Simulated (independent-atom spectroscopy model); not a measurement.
**Electron backscattering and penetration of Na₂ZnCl₄**

Material: Na₂ZnCl₄, density 2.423 g/cm³ (from a DFT-relaxed cell). Monte Carlo simulation with 6000 electron tracks, free-atom Dirac elastic cross sections and the Joy-Luo stopping power; no straggling, secondaries or channelling.

Beam tilt 45° from the normal.

```
beam (keV)  backscatter coefficient  mean exit energy / beam energy  depth holding 99 % of tracks (nm)  median deposition depth (nm)  radius holding 90 % of exits (nm)
         7                     0.35                            0.70                                580                           170                                370
        15                     0.34                            0.70                               2100                           630                               1400
        20                     0.33                            0.70                               3400                          1000                               2300
```

Run: 1.1 s of CPU time on 1 thread of Intel(R) Xeon(R) Processor @ 2.60GHz (shared host), peak memory 0.87 GiB.
